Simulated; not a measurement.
P2O5 (Pnma), relaxed with PBE (plane waves, PAW): a = 9.723 Å, b = 4.949 Å, c = 7.420 Å, α = 90.00°, β = 90.00°, γ = 90.00°.

- gap (eV): 4.82
- ΔH_f (eV/atom): -1.90

### Question
The same phase is relaxed and computed with r²SCAN in the same code. What are the cell and these values now?

### Answer
a = 9.271 Å, b = 4.903 Å, c = 7.223 Å, α = β = γ = 90.00°.

gap (eV): 6.15
ΔH_f (eV/atom): -2.09

Standing as an ambient phase not checked: P2O5, Pnma (Pearson symbol oP28). Weakly bound layers, chains or molecules computed without a dispersion correction, so cells and soft constants are ill determined: P2O5, Pnma (Pearson symbol oP28) with PBE; P2O5, Pnma (Pearson symbol oP28) with r²SCAN. All cells were relaxed under the symmetry of their starts (and spin orders); stability against distortions was not tested throughout.

Potentials: the later of the program's two PAW sets.

The program is a plane-wave DFT code.

Formation energies count from the lowest solids of the elements computed at the same level, not from gases.
